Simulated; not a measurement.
Al₂CdS₄:
```
Al2CdS4
1.0
   -2.79837     2.79837     5.08285
    2.79837    -2.79837     5.08285
    2.79837     2.79837    -5.08285
Al Cd S
2 1 4
Cartesian
  0.00000   2.79837   2.54143
  0.00000   0.00000   5.08285
  0.00000   0.00000   0.00000
 -1.23254   1.32138   3.72149
  1.32138   1.23254   6.44421
  4.03091   1.47700  -1.36136
  1.47700   1.56584   1.36136
```

This is the r²SCAN-relaxed structure. Cartesian axes are those of the cell as given.

Q: All from r²SCAN (plane waves, PAW), unless another level is named. Give the smallest direct gap on the standard path.

A: 3.45 eV.

Q: Give the band gap.

A: 3.36 eV (indirect).

Q: Give the formation energy from the elements (no fitted shifts).

A: -1.16 eV/atom.

Q: And the valence-band maximum?

A: off the standard path, at k = (0.219, -0.219, 0.333) in fractions of the reciprocal vectors.

Q: Give the conduction-band minimum.

A: at Γ.

Space group I-4. The first step of the workflow began from a Materials Project structure, measured or hypothetical; the Crystallography Open Database files this formula in space group No. 82, but the cells were not matched. Its standing as an ambient phase is unchecked. Symmetry was held in the r²SCAN relaxation; whether a distortion lowers the energy is not shown. The references are the lowest solids computed at this level, not always the standard phases. Spin–orbit coupling is left out wherever it is not named.

Potentials: the later of the program's two PAW sets.
